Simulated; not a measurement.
# Al₃In₃Cu₄: course of a relaxation

These are results of DFT PBEsol, scalar-relativistic, plane waves, PAW, not measurements. (420 eV cutoff, 8×8×6 k-mesh, Gaussian smearing of 0.10 eV, no spin polarisation)

What was changed: 3 of 6 Al sites taken by In, cell and atoms relaxed.

Command:

```bash
dft run input.yaml --threads 2 --pin off --max-ram 5120MiB --backend cpu --events-out ev --progress --plain --runs-dir out
```

Input:

```yaml
crystal:
  lattice:
    - [-4.2831062108, 0.0, 0.0]
    - [0.0, 0.0, -5.2278716753]
    - [0.0, -7.4185575714, 0.0]
  atoms:
    - { symbol: Al, position: [0.0, 0.0, 0.0] }
    - { symbol: Al, position: [0.5, 0.0, 0.5] }
    - { symbol: In, position: [0.5, 0.6483784031, 0.1666666667] }
    - { symbol: In, position: [0.0, 0.6483784031, 0.6666666667] }
    - { symbol: In, position: [0.0, 0.3516215969, 0.3333333333] }
    - { symbol: Al, position: [0.5, 0.3516215969, 0.8333333333] }
    - { symbol: Cu, position: [0.5, 0.1555740907, 0.1666666667] }
    - { symbol: Cu, position: [0.0, 0.1555740907, 0.6666666667] }
    - { symbol: Cu, position: [0.0, 0.8444259093, 0.3333333333] }
    - { symbol: Cu, position: [0.5, 0.8444259093, 0.8333333333] }
basis:
  ecutwfc: 420
kpoints:
  mp_grid: { grid: [8, 8, 6] }
hamiltonian:
  xc: pbesol
scf:
  occupations: { method: gaussian, width: 0.1 }
output:
  forces: true
  stress: true
  eigenvalues: true
relax:
  adjacent_minimum: "off"
  f_tol: 0.015
  max_steps: 60
  cell: { stress_tol: 0.15 }
```

F is the free energy. Steps run on the plane waves of an earlier cell, but the last one, and at times one on the way, on a freshly chosen basis, so a repeated geometry can differ a little in energy.

Steps:

| step | F − F(1) (eV) | largest force component (eV/Å) | V (Å³/atom) | P (GPa) |
| --- | --- | --- | --- | --- |
| 1 | 0.0000 | 0.586 | 16.611 | 0.45 |
| 2 | -0.1436 | 0.372 | 16.684 | -0.14 |
| 3 | -0.1931 | 0.116 | 16.561 | 0.66 |
| 4 | -0.1976 | 0.054 | 16.846 | -0.84 |
| 5 | -0.2039 | 0.019 | 16.685 | 0.01 |
| 6 | -0.2044 | 0.006 | 16.689 | -0.01 |
| 7 | -0.2049 | 0.006 | 16.689 | -0.01 |

Relaxed structure:

```xyz
10
Lattice="-4.2082 0.0000 0.0000 0.0000 -0.0305 -5.3731 0.0000 -7.3812 -0.0433" Properties=species:S:1:pos:R:3 pbc="T T T"
Al    0.0000    0.0046   -0.0925
Al   -2.1041   -3.6997   -0.0342
In   -2.1041   -1.1409   -3.4565
In    0.0000   -5.0196   -3.4801
In    0.0000   -2.5162   -1.9138
Al   -2.1041   -6.1526   -1.8332
Cu   -2.1041   -1.1949   -0.7478
Cu    0.0000   -4.9947   -0.8066
Cu    0.0000   -2.4707   -4.6418
Cu   -2.1041   -6.1525   -4.6805
```

The structure is monoclinic, space group Pm (No. 6). The conventional cell has a = 5.373 Å, b = 4.208 Å, c = 7.381 Å, α = 90.00°, β = 90.66°, γ = 90.00°. Al (site symmetry m) is surrounded by 6 Cu at 2.47 to 2.59 Å. Around Al (site symmetry m) lie 6 Cu at 2.53 to 2.60 Å. Around In (site symmetry m) lie 5 Cu at 2.65 to 2.76 Å and 1 Al at 2.90 Å and 2 In at 2.95 Å. In (site symmetry m) is surrounded by 5 Cu at 2.67 to 2.80 Å and 2 Al at 2.90 Å and 1 In at 2.95 Å. In (site symmetry m) is surrounded by 5 Cu at 2.65 to 2.74 Å and 3 In at 2.95 Å. Al (site symmetry m) has 5 Cu at 2.53 to 2.85 Å and 3 In at 2.90 Å and 3 Al at 2.97 to 3.04 Å as nearest neighbours. Cu (site symmetry m) has 4 Al at 2.51 to 2.64 Å and 4 In at 2.67 to 2.74 Å and 3 Cu at 2.86 to 2.87 Å as nearest neighbours. Cu (site symmetry m) has 5 Al at 2.47 to 2.61 Å and 3 In at 2.67 to 2.71 Å and 2 Cu at 2.82 Å as nearest neighbours.

The run converged. The run took 5.3 min on 2 threads of Oxide Virtual Turin-like Processor (Zen 5), with other jobs on the host, peak memory 1.4 GiB.